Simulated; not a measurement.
Consider the following.

PbS (zinc blende, space group No. 216), a = b = c = 6.6475 Å, α = β = γ = 90.00°; the cell used has 2 atoms.

This is the PBE-relaxed structure.

All from DFT-PBE with PAW potentials, unless another level is named. Predict the Born charges (a third of the trace).

S -2.36, Pb +2.36 e.

And the largest static χ(2) component?

88 pm/V.

Predict the static dielectric constant ε0 (ions relaxed, cell fixed).

11.6.

Predict the Bader charges.

S -0.97, Pb +0.97 e.

What about the electronic dielectric constant ε∞ (DFPT)?

6.85.

Space group F-43m (zinc blende). The cell is a constructed one: a structure type filled with these elements; neither database checked (COD, Materials Project) lists it. It is not the phase usual at ambient conditions (space group No. 225). The cell was relaxed with PBE under the symmetry of its start. At this level the phase is mechanically unstable. Scalar-relativistic: spin–orbit coupling is off unless named, which matters more the heavier the elements.

Potentials: the later of the program's two PAW sets.
